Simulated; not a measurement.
SiRu$_{2}$ (P4/nmm), relaxed with PBEsol (plane waves, PAW): a = b = 3.7121 Å, c = 5.9140 Å, α = β = γ = 90.00°.

```
Property              Value
--------------------  -----
ΔH_f (eV/atom)        -0.25
B₀ by P(V) fit (GPa)    256
```

The same phase is relaxed and computed with r²SCAN in the same code. What are the cell and these values now?

a = b = 3.738 Å, c = 5.908 Å, α = β = γ = 90.00°.

ΔH_f (eV/atom): -0.24
B₀ by P(V) fit (GPa): 249

Constructed cells (a structure type filled with these elements, in neither database checked): SiRu2, P4/nmm (Ru on 2a, Ru on 2c, Si on 2c). All cells were relaxed under the symmetry of their starts (and spin orders); stability against distortions was not tested throughout. Rows with no word on spin ran without spin polarisation. Spin–orbit coupling is left out wherever it is not named.

Potentials: the earlier of the program's two PAW sets. The files were generated under PBE; for other functionals the program regenerates the frozen cores, and for LDA and PBEsol the local potential too.

The program is a plane-wave DFT code.

Formation energies count from the lowest solids of the elements computed at the same level, not from gases.
